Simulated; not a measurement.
**Li3LaTe and its competing phases**

Computed with DFT PBE, scalar-relativistic, plane waves, PAW. Settings: cutoff 420 eV, Γ-centred meshes spaced at most about 0.3 Å⁻¹, and about 0.25 Å⁻¹ or finer for metals (2π included), Gaussian smearing. No spin polarisation.

Formation energies are uncorrected and refer to the elements' standard structures at the same level.

Temperature and zero-point effects are left out. Spin–orbit coupling, which can matter for Te, is left out. In LaTe Fm-3m an odd number of electrons in the primitive cell allows no gap without spin; a larger cell or a magnetic state could open one. The reference form of Te is held partly by dispersion forces, which this level lacks.


The candidate was reached from: random cell.

```cif
data_structure
_symmetry_space_group_name_H-M 'R3m:H'
_symmetry_Int_Tables_number 160
_cell_length_a 5.5492
_cell_length_b 5.5492
_cell_length_c 17.0512
_cell_angle_alpha 90.000
_cell_angle_beta 90.000
_cell_angle_gamma 120.000
_cell_volume 454.72
loop_
_atom_site_label
_atom_site_type_symbol
_atom_site_symmetry_multiplicity
_atom_site_Wyckoff_symbol
_atom_site_fract_x
_atom_site_fract_y
_atom_site_fract_z
_atom_site_occupancy
Li1 Li 9 b 0.50001 0.49999 0.03049 1
La1 La 3 a 0.66667 0.33333 0.21159 1
Te1 Te 3 a 0.00000 0.00000 0.23055 1
```

Problem. Is it stable, and against what?

Solution. Not stable. Its formation energy is -0.242 eV/atom. The lowest competing mixture at this composition is this:

```
phase      space group             source  share of atoms  ΔE_f (eV/atom)
   Li                -            element          0.6000         -0.0036
 LaTe  Fm-3m (No. 225)  Materials Project          0.4000          -1.589
```

The lowest database cell of Li (-0.0036) lies slightly below the reference, hence the non-zero entry.

The mixture lies at -0.638 eV/atom, and the candidate lies at least 0.40 eV/atom above it. The candidate matches no cell in the subsets of the Crystallography Open Database and the Materials Project at hand. A phase this far over the hull is unlikely to be made.
